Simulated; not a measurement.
One stationary structure of InSb. These are PBEsol (plane waves to 420 eV, PAW, scalar-relativistic) values and carry that method's errors.

```
CELL_PARAMETERS angstrom
      2.13275     1.23135     3.48711
     -2.13275     1.23135     3.48711
      0.00000    -2.46269     3.48711
ATOMIC_POSITIONS crystal
  Sb 0.00000 0.00000 0.00000
  In 0.50000 0.50000 0.50000
```

Task: Determine the symmetry and give the standard cell with its independent sites.

Result: Space group Fm-3m (No. 225); a = b = c = 6.0348 Å, α = β = γ = 90.00°

```tsv
atom	site	symmetry	x	y	z
Sb	4a	m-3m	0.0000	0.0000	0.0000
In	4b	m-3m	0.5000	0.5000	0.5000
```

This is the rock salt type.

Task: Give the shortest distances between elements (the closest pairs, up to four, under 3.6 Å).

Result: In–Sb 3.02 Å.

| Quantity | Value |
|---|---|
| Volume per atom | 27.47 Å³ |
| Band gap | no gap (metallic) |
| Density of states at the Fermi level | about 0.66 states/eV/atom (0.05 eV Fermi–Dirac broadening, 13×13×13 k-mesh) |

No spin polarisation in the result.

The run could not lose the symmetry of its start.

The first start was generated by placing the elements on the sites of a structure type. Materials Project lists a structure of InSb in the same space group, Fm-3m (No. 225); the sites were not compared with it, nor with measured phases. Known forms of InSb include space group No. 216.
